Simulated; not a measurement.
Relaxed-ion elastic tensor of RbAu (CsCl type, Pm-3m) in GPa (Voigt order), DFT-r²SCAN with PAW potentials; density 6.82 g/cm³, 34.37 Å³ per atom.

```
      1     2     3     4     5     6
-  ----  ----  ----  ----  ----  ----
1  25.2  11.4  11.4   0.0   0.0   0.0
2  11.4  25.2  11.4   0.0   0.0   0.0
3  11.4  11.4  25.2   0.0   0.0   0.0
4   0.0   0.0   0.0  10.9   0.0   0.0
5   0.0   0.0   0.0   0.0  10.9   0.0
6   0.0   0.0   0.0   0.0   0.0  10.9
```

Task: Is the crystal mechanically stable?

Result: Yes: the smallest eigenvalue of C is 10.9 GPa.

Task: Work out the Voigt, Reuss and Hill averages.

Result: K_V = 16.0, K_R = 16.0, K_H = 16.0; G_V = 9.3, G_R = 8.9, G_H = 9.1 GPa.

Task: Give Young's modulus, Poisson's ratio, Pugh's ratio and the universal anisotropy index.

Result: E = 9KG/(3K + G) = 22.9 GPa; ν = 0.26; K/G = 1.76 (near the Pugh limit of 1.75, no verdict); A_U = 5G_V/G_R + K_V/K_R − 6 = 0.25.

Task: Estimate the sound speeds and the Debye temperature.

Result: v_l = √((K + 4G/3)/ρ) = 2030 m/s, v_t = √(G/ρ) = 1150 m/s, mean 1280 m/s; Θ = (h/k)(3n/4πV)^(1/3) v_m = 117 K.

Task: Give the Zener ratio and Young's modulus along [100], [110] and [111].

Result: A = 2C44/(C11 − C12) = 1.58; 1/E = S11 − 2(S11 − S12 − S44/2)Γ with Γ = 0, 1/4, 1/3 gives 18.1, 23.9, 26.7 GPa.

The workflow started from a Materials Project entry (that database holds measured and hypothetical structures alike); the Crystallography Open Database files this formula in space group No. 221, but the cells were not matched. Whether it is the stable phase at ambient conditions was not checked. Symmetry was held in the r²SCAN relaxation; phonons on a q-mesh show no instability. Scalar-relativistic: spin–orbit coupling is off unless named, which matters more the heavier the elements.

Potentials: the later of the program's two PAW sets.
